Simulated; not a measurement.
CdSbSe$_{2}$Br, relaxation

Input:

```yaml
crystal:
  lattice:
    - [0.000379, 4.036559, 0.000583]
    - [6.638057, -2.017655, -0.008844]
    - [0.204817, -0.001415, -9.961228]
  atoms:
    - { symbol: Sb, position: [0.273851, 0.550236, 0.336592] }
    - { symbol: Sb, position: [0.711221, 0.408001, 0.703046] }
    - { symbol: Cd, position: [0.003861, 0.02731, 0.000825] }
    - { symbol: Cd, position: [0.954843, 0.006461, 0.48907] }
    - { symbol: Br, position: [0.340975, 0.717515, 0.938973] }
    - { symbol: Br, position: [0.7071, 0.302989, 0.064749] }
    - { symbol: Se, position: [0.426274, 0.745161, 0.557169] }
    - { symbol: Se, position: [0.606351, 0.250859, 0.421983] }
    - { symbol: Se, position: [0.885925, 0.817208, 0.231649] }
    - { symbol: Se, position: [0.080502, 0.198531, 0.753154] }
kpoints:
  mp_grid: { grid: [5, 3, 2], shift: [0.5, 0.5, 0.5] }
magnetization:
  spin_polarized: false
scf:
  occupations: { method: cold, width: 0.0306 }
  lower_state_search: "off"
hamiltonian:
  pseudopotentials: { kind: paw }
  xc: r2scan
basis:
  ecutwfc: 500
  fft_grid_basis: typed
relax:
  max_steps: 80
output:
  forces: true
  stress: true
  eigenvalues: true
  populations: true
  elf: true
  write_potential: true
  volumetric_format: npy
  dos:
    e_range: [-12, 8]
    de: 0.05
    projected: { site_lists: { Br: [Br], Cd: [Cd], Sb: [Sb], Se: [Se] } }
  write_density: true
  bader: false
checkpoint:
  read: saved_state
```

Launch command:

```bash
dft run input.yaml --threads 2 --pin off --max-ram 4096MiB --backend cpu --events-out ev --progress --plain --runs-dir out
```

Origin of the cell: a cell with some sites substituted, so it need not be a known compound.

The saved state is a converged single point of the same cell.

Steps:

```csv
step,ΔF (meV/atom),max force component (eV/Å),SCF iterations,step was
1,0.0,2.582,6,accepted
2,-153.2,0.768,6,accepted
3,-192.1,0.371,6,accepted
4,-201.4,0.138,6,accepted
5,-202.2,0.050,6,accepted
6,-202.3,0.011,5,accepted
7,-202.3,0.005,5,accepted
```

Step 1, with forces in eV/Å:

```xyz
10
Lattice="0.000 4.037 0.001 6.638 -2.018 -0.009 0.205 -0.001 -9.961" Properties=species:S:1:pos:R:3:forces:R:3 pbc="T T T" step=1
Sb    3.722   -0.005   -3.358    1.217    0.014    1.250
Sb    2.853    2.047   -7.006    2.581   -1.135    1.209
Cd    0.181   -0.040   -0.008   -0.784    0.364   -0.159
Cd    0.143    3.841   -4.871    0.080    1.841    0.679
Br    4.955   -0.073   -9.359    0.738    0.061    0.525
Br    2.025    2.243   -0.647   -0.268   -0.658   -0.018
Se    5.061    0.216   -5.556   -1.613   -1.622   -0.857
Se    1.752    1.941   -4.205    1.067   -0.518   -1.052
Se    5.472    1.927   -2.314   -0.436    0.227   -1.266
Se    1.472   -0.077   -7.504   -2.582    1.426   -0.310
```

Step 2, with forces in eV/Å:

```xyz
10
Lattice="0.000 4.037 0.001 6.638 -2.018 -0.009 0.205 -0.001 -9.961" Properties=species:S:1:pos:R:3:forces:R:3 pbc="T T T" step=2
Sb    3.851   -0.010   -3.224   -0.413   -0.082    0.268
Sb    3.005    2.044   -6.911   -0.073   -0.304    0.334
Cd    0.114   -0.025   -0.048   -0.230    0.229    0.209
Cd    0.087    3.916   -4.843    0.262    0.556   -0.111
Br    5.017   -0.065   -9.296    0.482    0.067    0.141
Br    1.976    2.187   -0.641   -0.300   -0.429   -0.194
Se    4.950    0.109   -5.608   -0.510   -0.767    0.049
Se    1.870    1.924   -4.358    0.724    0.140   -0.711
Se    5.445    1.965   -2.423    0.541    0.184   -0.307
Se    1.322   -0.026   -7.478   -0.490    0.407    0.321
```

Step 3, with forces in eV/Å:

```xyz
10
Lattice="0.000 4.037 0.001 6.638 -2.018 -0.009 0.205 -0.001 -9.961" Properties=species:S:1:pos:R:3:forces:R:3 pbc="T T T" step=3
Sb    3.803    0.002   -3.127   -0.122   -0.048    0.153
Sb    3.057    2.035   -6.916   -0.112   -0.122    0.134
Cd    0.073   -0.030   -0.020   -0.130    0.118    0.145
Cd    0.099    3.973   -4.902    0.103    0.254   -0.096
Br    5.089   -0.048   -9.243    0.092    0.037    0.106
Br    1.836    2.072   -0.727    0.007   -0.194   -0.120
Se    4.893    0.049   -5.520   -0.230   -0.371   -0.029
Se    1.970    1.979   -4.461    0.327    0.074   -0.199
Se    5.499    1.997   -2.461    0.300    0.103   -0.276
Se    1.318   -0.010   -7.454   -0.236    0.150    0.180
```

Step 4, with forces in eV/Å:

```xyz
10
Lattice="0.000 4.037 0.001 6.638 -2.018 -0.009 0.205 -0.001 -9.961" Properties=species:S:1:pos:R:3:forces:R:3 pbc="T T T" step=4
Sb    3.873   -0.006   -3.059   -0.114    0.006   -0.138
Sb    3.016    2.024   -6.910    0.079   -0.003    0.118
Cd    0.005   -0.029    0.013    0.013    0.002   -0.020
Cd    0.122    4.037   -4.975    0.024    0.002   -0.032
Br    5.064   -0.032   -9.197    0.038    0.022   -0.042
Br    1.787    1.998   -0.762   -0.027    0.003    0.024
Se    4.855   -0.004   -5.511   -0.079    0.003   -0.003
Se    2.027    2.022   -4.464    0.089   -0.032    0.052
Se    5.634    2.013   -2.528   -0.015   -0.005    0.023
Se    1.253   -0.002   -7.439   -0.008    0.002    0.016
```

Step 5, with forces in eV/Å:

```xyz
10
Lattice="0.000 4.037 0.001 6.638 -2.018 -0.009 0.205 -0.001 -9.961" Properties=species:S:1:pos:R:3:forces:R:3 pbc="T T T" step=5
Sb    3.841   -0.012   -3.076    0.011    0.002   -0.011
Sb    3.036    2.013   -6.891   -0.009   -0.007    0.019
Cd    0.015   -0.007    0.005    0.000    0.003   -0.005
Cd    0.120    4.026   -4.976    0.001   -0.002    0.003
Br    5.081   -0.007   -9.210    0.002   -0.003   -0.003
Br    1.791    2.012   -0.755    0.000   -0.004    0.005
Se    4.839   -0.011   -5.517    0.014    0.008    0.003
Se    2.039    2.006   -4.448   -0.020    0.008   -0.006
Se    5.615    2.008   -2.532   -0.008   -0.003   -0.050
Se    1.261   -0.007   -7.430    0.009   -0.002    0.046
```

Step 7, with forces in eV/Å:

```xyz
10
Lattice="0.000 4.037 0.001 6.638 -2.018 -0.009 0.205 -0.001 -9.961" Properties=species:S:1:pos:R:3:forces:R:3 pbc="T T T" step=7
Sb    3.844   -0.009   -3.081   -0.002    0.002    0.005
Sb    3.032    2.010   -6.883    0.002   -0.002   -0.004
Cd    0.016   -0.009    0.003    0.000    0.000    0.000
Cd    0.119    4.027   -4.977    0.000    0.000    0.000
Br    5.083   -0.009   -9.216   -0.002    0.000    0.000
Br    1.792    2.009   -0.749    0.003    0.000    0.000
Se    4.840   -0.008   -5.521    0.000    0.001    0.000
Se    2.036    2.008   -4.443    0.000    0.000   -0.001
Se    5.617    2.009   -2.541   -0.003   -0.001   -0.005
Se    1.258   -0.009   -7.423    0.003    0.001    0.005
```

```yaml
Free_energy_lowered_by: 202.3 meV/atom
Final_pressure: 1.54 GPa
Relaxation_steps_listed: 7
```

Caveats: no spin-orbit coupling, though heavy elements are present; the SCF threshold is looser than advised for a stress.

The run took 12 min on 2 threads of Arm Neoverse N1, on a shared host, peak memory 1.4 GiB, from a saved density.
